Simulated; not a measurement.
Relaxed-ion elastic tensor of HfN in space group Pm-3m (No. 221; Hf on 3c, N on 3d) in GPa (Voigt order), plane-wave PAW PBEsol; density 11.39 g/cm³, 14.03 Å³ per atom.

```
 386   112   112   0.0   0.0   0.0
 112   386   112   0.0   0.0   0.0
 112   112   386   0.0   0.0   0.0
 0.0   0.0   0.0  61.5   0.0   0.0
 0.0   0.0   0.0   0.0  61.5   0.0
 0.0   0.0   0.0   0.0   0.0  61.5
```

Is the crystal mechanically stable?

Yes: the smallest eigenvalue of C is 61.5 GPa.

Work out the Voigt, Reuss and Hill averages.

K_V = 203, K_R = 203, K_H = 203; G_V = 91.6, G_R = 78.9, G_H = 85.3 GPa.

Give Young's modulus, Poisson's ratio, Pugh's ratio and the universal anisotropy index.

E = 9KG/(3K + G) = 224 GPa; ν = 0.32; K/G = 2.38 (ductile by the Pugh limit of 1.75); A_U = 5G_V/G_R + K_V/K_R − 6 = 0.81.

Estimate the sound speeds and the Debye temperature.

v_l = √((K + 4G/3)/ρ) = 5270 m/s, v_t = √(G/ρ) = 2740 m/s, mean 3060 m/s; Θ = (h/k)(3n/4πV)^(1/3) v_m = 378 K.

Give the Zener ratio and Young's modulus along [100], [110] and [111].

A = 2C44/(C11 − C12) = 0.45; 1/E = S11 − 2(S11 − S12 − S44/2)Γ with Γ = 0, 1/4, 1/3 gives 335, 192, 168 GPa.

The start of the workflow was typed in or built on a structure type; neither database checked (COD, Materials Project) lists it. It is not the phase usual at ambient conditions (space group No. 225). The PBEsol relaxation kept the symmetry of its start; its stability against distortions is not shown here. The run is not spin-polarised. With an odd number of electrons in the cell and no spin polarisation, the count alone makes it a metal. As this level gives no gap, shear constants depend on the k-mesh and smearing (Fermi–Dirac, 0.1 eV here). Spin–orbit coupling is left out wherever it is not named.

Potentials: the earlier of the program's two PAW sets. The files were generated under PBE; for other functionals the program regenerates the frozen cores, and for LDA and PBEsol the local potential too.
